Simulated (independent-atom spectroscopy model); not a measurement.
Simulated survey. Each area is atoms × Dirac-Hartree-Slater cross section × dipole angular factor (unpolarised light) × TPP-2M mean free path, with flat transmission and tabulated elemental binding energies, so there are no chemical shifts. The TPP-2M gap parameter is set to 0, which shortens the paths if the solid is an insulator. At this photon energy non-dipole terms are ignored and TPP-2M is extrapolated. Listed are full shells bound by more than 14 eV, with kinetic energy above 150 eV and area above 1 % of the strongest (a doublet is listed only if both partners pass the cuts on binding and kinetic energy, and then whole if its stronger partner passes 1 %); Auger lines and the 2s levels of N, O and F are left out, and shallow levels are bands in real solids. Conditions: photon energy 5414.7 eV, 60° between source and analyser; density 10.164 g/cm³.

Question: Which composition gives this spectrum?

```
binding energy (eV)  relative intensity
               50.9                 4.4
               55.7                 2.5
               87.1                 3.6
              230.9                 1.1
              335.2                 8.1
              340.5                 5.7
              532.3                26.3
              559.9                14.4
              671.6                17.4
             2472.0                10.9
             3173.0               100.0
             3330.0                52.4
             3604.0                39.4
```

In this model the signal per atom, relative to the largest, is 1.00 for the peak at 3173.0, 0.436 for the peak at 2472.0.

A. Pd₃S
B. PdS₂
C. Pd₁₆S₇
D. Pd₄S

Answer: D. Assignments: 50.9 Pd 4p3/2, 55.7 Pd 4p1/2, 87.1 Pd 4s, 230.9 S 2s, 335.2 Pd 3d5/2, 340.5 Pd 3d3/2, 532.3 Pd 3p3/2, 559.9 Pd 3p1/2, 671.6 Pd 3s, 2472.0 S 1s, 3173.0 Pd 2p3/2, 3330.0 Pd 2p1/2, 3604.0 Pd 2s. Intensity over signal per atom gives Pd 100.0/1.00 ≈ 100, S 10.9/0.436 ≈ 25, in the ratio 4 : 1.
